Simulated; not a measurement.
SiO2 (rutile, P4_2/mnm) at seven volumes, the unnamed program at the PBEsol level (PAW), shape and atoms relaxed at each. One row is withheld.

```tsv
V (Å³/atom)	P (GPa)	gap on the k-mesh (eV)
7.147	34.09	6.66
7.382	?	?
7.618	9.42	5.84
7.853	0.00	5.36
8.089	-7.76	4.93
8.325	-13.99	4.56
8.560	-18.76	4.24
```

Q: Fit the shown pressures and predict the withheld one.

A: Third-order Birch–Murnaghan: P = (3/2)B₀(x^(7/2) − x^(5/2))[1 + (3/4)(B′ − 4)(x − 1)] with x = (V₀/V)^(2/3). Least squares on the six rows gives V₀ = 7.853 Å³/atom, B₀ = 279.0 GPa, B′ = 5.56. At V = 7.382, x = 1.0421 and P = 20.49 GPa. The run itself gave 20.71 GPa.

Q: Do the same for the gap.

A: A parabola in y = ln(V/V₀) gives E_g = 5.37 + (-13.6)y + (3)y² eV; at y = -0.0619 that is 6.22 eV. The run gave 6.37 eV, so one smooth curve does not hold; the edges may move to other bands or points.

This is a known high-pressure phase of the composition, computed here at zero temperature and at pressures from -18.76 to 34.09 GPa. The cell was relaxed with PBEsol under the symmetry of its start; its stability against distortions is not shown here.

Potentials: the earlier of the program's two PAW sets. The files were generated under PBE; for other functionals the program regenerates the frozen cores, and for LDA and PBEsol the local potential too.
